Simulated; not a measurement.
TiPbO$_{3}$:
```
TiPbO3
1.0
    3.96657     0.00000     0.00000
    0.00000     3.96657     0.00000
    0.00000     0.00000     3.96657
Ti Pb O
1 1 3
Direct
  0.50000   0.50000   0.50000
  0.00000   0.00000   0.00000
  0.50000   0.00000   0.50000
  0.00000   0.50000   0.50000
  0.50000   0.50000   0.00000
```

Relaxed with PBE. Special points in fractions of this cell's reciprocal vectors: Γ (0.000, 0.000, 0.000); X (0.000, 0.500, 0.000); M (0.500, 0.500, 0.000); R (0.500, 0.500, 0.500).

Question: List the band energies nearest the valence-band maximum at these points for DFT-PBE with PAW potentials.

Answer: In eV from the valence-band maximum; about four levels below and three above (degenerate sets whole), none deeper than 8.9 eV; points with the same levels are listed once.

| k | below | above |
|---|---|---|
| Γ | -1.42 -1.42 -1.42 -0.94 -0.94 -0.94 | 1.66 1.66 1.66 |
| X | -1.65 -0.92 -0.92 0.00 | 1.67 2.77 3.28 3.28 |
| M | -2.57 -2.57 -2.05 -1.52 -0.29 | 3.30 3.30 3.94 |
| R | -4.30 -4.30 -0.33 -0.33 -0.33 | 3.60 3.60 3.60 |

Space group Pm-3m (cubic perovskite). This is a known high-temperature phase of the composition, computed here at zero pressure and temperature. The PBE relaxation kept the symmetry of its start; its stability against distortions is not shown here. No spin polarisation was allowed. Spin–orbit coupling is left out wherever it is not named.

Potentials: the earlier of the program's two PAW sets.
